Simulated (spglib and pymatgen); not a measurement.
# SnF4 in I4/mmm

Space group I4/mmm (No. 139); a = b = 4.078 Å, c = 7.769 Å, α = β = γ = 90.00°

| atom | site | symmetry | x | y | z |
|---|---|---|---|---|---|
| Sn | 2a | 4/mmm | 0.0000 | 0.0000 | 0.0000 |
| F | 4e | 4mm | 0.0000 | 0.0000 | 0.2444 |
| F | 4c | mmm. | 0.0000 | 0.5000 | 0.0000 |

List all atoms of the conventional cell.

10 atoms, in fractional coordinates:

| atom | x | y | z |
|---|---|---|---|
| Sn | 0.0000 | 0.0000 | 0.0000 |
| Sn | 0.5000 | 0.5000 | 0.5000 |
| F | 0.0000 | 0.0000 | 0.2444 |
| F | 0.0000 | 0.0000 | 0.7556 |
| F | 0.5000 | 0.5000 | 0.2556 |
| F | 0.5000 | 0.5000 | 0.7444 |
| F | 0.0000 | 0.5000 | 0.0000 |
| F | 0.0000 | 0.5000 | 0.5000 |
| F | 0.5000 | 0.0000 | 0.0000 |
| F | 0.5000 | 0.0000 | 0.5000 |

Coordinates from mp-2706 of the Materials Project (computed, not measured). Analysis: spglib and pymatgen, 0.01 Å.
